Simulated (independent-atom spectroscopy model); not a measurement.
Calculated core-loss signals from Born partial cross sections, each subshell integrated from its own tabulated edge; fine structure, white lines and giant resonances are missing. Listed are K, p, d and f edges from 35 to 3200 eV; where a pair is split by more than 0.35 of the window only the lower edge is given, and overlap of windows is ignored. Conditions: 80 keV beam, collection semi-angle 10 mrad, window 50 eV.

Question: Which composition gives this spectrum?

```
edge (eV)  relative intensity
       66               100.0
      346                12.1
      853                 3.5
```

In this model the signal per atom, relative to the largest, is 1.00 for the peak at 66, 0.423 for the peak at 346.

A. Ca₂Ni₅
B. CaNi₂
C. Ca₂Ni₇
D. CaNi₅

Answer: C. Assignments: 66 Ni M2,3, 346 Ca L2,3, 853 Ni L2,3. Intensity over signal per atom gives Ni 100.0/1.00 ≈ 100, Ca 12.1/0.423 ≈ 29, in the ratio 7 : 2.
